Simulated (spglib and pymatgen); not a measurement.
Rb$_{2}$Te: one structure

A powder of Rb$_{2}$Te is cubic.

Simulated powder pattern, Cu Kα, λ = 1.54184 Å (kinematic, ideal powder, no thermal factors, no anomalous dispersion; the 18 strongest lines at most, above 1 %, up to 2θ = 90°):

```csv
2θ (°),I/Imax (%)
17.94,39
20.75,3.5
29.51,100
34.75,22
36.35,1.1
42.22,19
46.22,9.8
47.49,1.5
52.35,39
55.79,7.5
61.24,12
64.37,7.2
69.42,17
72.37,2.6
77.19,4.1
80.03,3.9
84.72,20
87.51,4.8
```

**Question.** Index the lines and give the lattice centring and cell parameters.

**Answer.** With 1/d² = (h² + k² + l²)/a², the values of sin²θ stand in the ratios 3 : 4 : 8 : 11 : 12 : 16 : 19 : 20 : 24 : 27 : 32 : 35 : 40 : 43 : 48 : 51 : 56 : 59. Centring F, a = b = c = 8.5622 Å, α = β = γ = 90.00°. Lines: 17.94° (111), 20.75° (200), 29.51° (220), 34.75° (311), 36.35° (222), 42.22° (400), 46.22° (331), 47.49° (420), 52.35° (422), 55.79° (511)+(333), 61.24° (440), 64.37° (531), 69.42° (620), 72.37° (533), 77.19° (444), 80.03° (711)+(551), 84.72° (642), 87.51° (731)+(553). The structure behind the pattern has space group Fm-3m (No. 225); the lines alone need not fix it.

The structure is the DFT-relaxed one (GGA, GGA+U or r2SCAN) of Materials Project entry mp-441. By spglib and pymatgen, symprec 0.01 Å.
